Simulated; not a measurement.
Given:

Ca3GeO (space group Imma)

```cif
data_Ca6Ge2O2
_chemical_formula_sum 'Ca6 Ge2 O2'
_space_group_name_H-M_alt 'P 1'
_space_group_IT_number 1
_cell_length_a 6.60562
_cell_length_b 6.60562
_cell_length_c 6.60562
_cell_angle_alpha 120.058
_cell_angle_beta 90.097
_cell_angle_gamma 119.831
loop_
_space_group_symop_operation_xyz
  'x, y, z'
loop_
_atom_site_label
_atom_site_type_symbol
_atom_site_fract_x
_atom_site_fract_y
_atom_site_fract_z
_atom_site_occupancy
Ca1 Ca 0.76888 0.00000 0.26888 1
Ca2 Ca 0.23112 0.00000 0.73112 1
Ca3 Ca 0.23112 0.50000 0.23112 1
Ca4 Ca 0.76888 0.50000 0.76888 1
Ca5 Ca 0.71287 0.46287 0.25000 1
Ca6 Ca 0.28713 0.53713 0.75000 1
Ge1 Ge 0.24913 0.99913 0.25000 1
Ge2 Ge 0.75087 0.00087 0.75000 1
O1 O 0.00000 0.50000 0.50000 1
O2 O 0.50000 0.50000 0.00000 1
```

The volume is varied about the relaxed value V₀ at fixed cell shape. The atoms relax within the cell's symmetry.

Method: PBEsol (plane waves to 420 eV, PAW, scalar-relativistic). k mesh 7×7×7 (Γ-centred), Fermi-Dirac smearing 0.05 eV. E stands for the smeared free energy. Stress and pressure are positive under compression. With the shape held, the modulus is that of even scaling; a crystal free to change shape is softer. At this level Ca3GeO has a very small direct gap of 0.03 eV at Γ. Ca3GeO was relaxed with its symmetry unable to fall. This structure of Ca3GeO comes from the Materials Project and wasn't matched to a measured cell, so whether it has been observed is unchecked. ΔE is measured from the relaxed starting cell.

The scan covers V/V₀ from 0.940 to 1.060 in 11 points.

### Question
What bulk modulus at fixed cell shape B₀ follows from a third-order Birch-Murnaghan fit?

### Answer
62.5 GPa.

### Question
What is the fitted pressure derivative B₀′?

### Answer
4.3.

(Under strain, the slope of the energy per volume gives the stress and its curvature an elastic modulus.)
